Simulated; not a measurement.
How far is this Mg3CdS4 from the hull?

These are results of an electronic-structure code, DFT PBE, scalar-relativistic, plane waves, PAW, not measurements. Settings: cutoff 420 eV, Γ-centred meshes spaced at most about 0.3 Å⁻¹ (2π included), Gaussian smearing. No spin polarisation.

Energies over the elements count from the elements' standard structures at the same level, with no fitted energy shifts.

These are static total energies at zero pressure. The reference form of S is held partly by dispersion forces, which this level lacks.

The competitors are the elements and 16 reference phases of this chemical system (from databases or known types, among them Cd2S, CdS, CdS2, Mg15Cd, Mg2Cd, Mg3Cd, Mg5Cd, Mg7Cd), relaxed at the same level; other known phases may be missing.

The candidate was reached from: Mg and Cd ordered on rock salt sites.

```cif
data_structure
_symmetry_space_group_name_H-M 'P 1'
_symmetry_Int_Tables_number 1
_cell_length_a 5.3135
_cell_length_b 5.3135
_cell_length_c 5.3135
_cell_angle_alpha 90.000
_cell_angle_beta 90.000
_cell_angle_gamma 90.000
_cell_volume 150.02
loop_
_atom_site_label
_atom_site_type_symbol
_atom_site_fract_x
_atom_site_fract_y
_atom_site_fract_z
_atom_site_occupancy
Mg1 Mg 0.50000 0.00000 0.50000 1
Mg2 Mg 0.50000 0.50000 0.00000 1
Mg3 Mg 0.00000 0.50000 0.50000 1
Cd1 Cd 0.00000 0.00000 0.00000 1
S1 S 0.00000 0.50000 0.00000 1
S2 S 0.50000 0.50000 0.50000 1
S3 S 0.00000 0.00000 0.50000 1
S4 S 0.50000 0.00000 0.00000 1
```

Task: Where does it stand against these competitors?

Result: Not stable. Its formation energy is -1.191 eV/atom. The lowest competing mixture at this composition is this:

```csv
phase,space group,source,share of atoms,ΔE_f (eV/atom)
CdS,P6_3mc (No. 186),COD,0.2500,-0.660
MgS,Fm-3m (No. 225),textbook type,0.7500,-1.444
```

The mixture lies at -1.248 eV/atom, and the candidate lies 57 meV/atom above it. The candidate matches no cell in the subsets of the Crystallography Open Database and the Materials Project at hand. It is metastable at best. Whether it is a true minimum wasn't tested by phonons.
